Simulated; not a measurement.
Problem. Monolayer NiSb2Te4 (MnBi2Te4-type, P-3m1 in the vacuum cell, 7 atoms) is relaxed with PBE in a plane-wave PAW code. What in-plane lattice and thickness result?

Solution. a = 4.160 Å; 10.39 Å between the outermost nuclei.

Electronic character: metallic. Work function: 4.26 eV. Magnetic order: ferromagnetic. Net moment: 0.19 μB per atom.

The layer was typed in or built on a layer type; whether it exists free-standing was not checked. Symmetry was held in the PBE relaxation; whether a distortion lowers the energy is not shown. Magnetic state: ferromagnetic, the only order run, not a proven ground state. The cell computed holds one magnetic atom, so no antiferromagnetic order was within reach. No Hubbard U is applied. Scalar-relativistic: spin–orbit coupling is off unless named, which matters more the heavier the elements.

Potentials: the later of the program's two PAW sets.
